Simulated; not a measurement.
Space group Fd-3m, origin choice 1 (No. 227); a = b = c = 9.4015 Å, α = β = γ = 90.00°

```json
[
 {"atom": "Sr", "site": "8a", "symmetry": "-43m", "x": "0.0000", "y": "0.0000", "z": "0.0000"}
]
```

Compute the powder pattern for Mo Kα radiation (λ = 0.71073 Å).

Simulated powder pattern, Mo Kα, λ = 0.71073 Å (kinematic, ideal powder, no thermal factors, no anomalous dispersion; the 30 strongest lines at most, above 1 %, up to 2θ = 45°):

```json
[
 {"2θ (°)": "7.51", "d (Å)": "5.428", "I/Imax (%)": "100", "hkl": "(111)"},
 {"2θ (°)": "12.27", "d (Å)": "3.324", "I/Imax (%)": "95", "hkl": "(220)"},
 {"2θ (°)": "14.40", "d (Å)": "2.835", "I/Imax (%)": "64", "hkl": "(311)"},
 {"2θ (°)": "17.39", "d (Å)": "2.350", "I/Imax (%)": "20", "hkl": "(400)"},
 {"2θ (°)": "18.97", "d (Å)": "2.157", "I/Imax (%)": "31", "hkl": "(331)"},
 {"2θ (°)": "21.34", "d (Å)": "1.919", "I/Imax (%)": "45", "hkl": "(422)"},
 {"2θ (°)": "22.65", "d (Å)": "1.809", "I/Imax (%)": "25", "hkl": "(511)+(333)"},
 {"2θ (°)": "24.69", "d (Å)": "1.662", "I/Imax (%)": "15", "hkl": "(440)"},
 {"2θ (°)": "25.84", "d (Å)": "1.589", "I/Imax (%)": "25", "hkl": "(531)"},
 {"2θ (°)": "27.66", "d (Å)": "1.487", "I/Imax (%)": "21", "hkl": "(620)"},
 {"2θ (°)": "28.70", "d (Å)": "1.434", "I/Imax (%)": "9.2", "hkl": "(533)"},
 {"2θ (°)": "30.36", "d (Å)": "1.357", "I/Imax (%)": "5.2", "hkl": "(444)"},
 {"2θ (°)": "31.32", "d (Å)": "1.316", "I/Imax (%)": "14", "hkl": "(711)+(551)"},
 {"2θ (°)": "32.86", "d (Å)": "1.256", "I/Imax (%)": "24", "hkl": "(642)"},
 {"2θ (°)": "33.76", "d (Å)": "1.224", "I/Imax (%)": "17", "hkl": "(731)+(553)"},
 {"2θ (°)": "35.20", "d (Å)": "1.175", "I/Imax (%)": "2.4", "hkl": "(800)"},
 {"2θ (°)": "36.05", "d (Å)": "1.149", "I/Imax (%)": "4.5", "hkl": "(733)"},
 {"2θ (°)": "37.41", "d (Å)": "1.108", "I/Imax (%)": "12", "hkl": "(822)+(660)"},
 {"2θ (°)": "38.22", "d (Å)": "1.086", "I/Imax (%)": "8.6", "hkl": "(751)+(555)"},
 {"2θ (°)": "39.52", "d (Å)": "1.051", "I/Imax (%)": "6.6", "hkl": "(840)"},
 {"2θ (°)": "40.29", "d (Å)": "1.032", "I/Imax (%)": "9.3", "hkl": "(753)+(911)"},
 {"2θ (°)": "41.54", "d (Å)": "1.002", "I/Imax (%)": "5.6", "hkl": "(664)"},
 {"2θ (°)": "42.27", "d (Å)": "0.986", "I/Imax (%)": "5.3", "hkl": "(931)"},
 {"2θ (°)": "43.47", "d (Å)": "0.960", "I/Imax (%)": "4.8", "hkl": "(844)"},
 {"2θ (°)": "44.18", "d (Å)": "0.945", "I/Imax (%)": "6.8", "hkl": "(933)+(771)"}
]
```

Cell and atoms are relaxed ones (PBEsol, not spin-polarised, no dispersion term). These elements were put into this structure type; it need not be a real phase. Analysis: spglib and pymatgen, 0.01 Å.
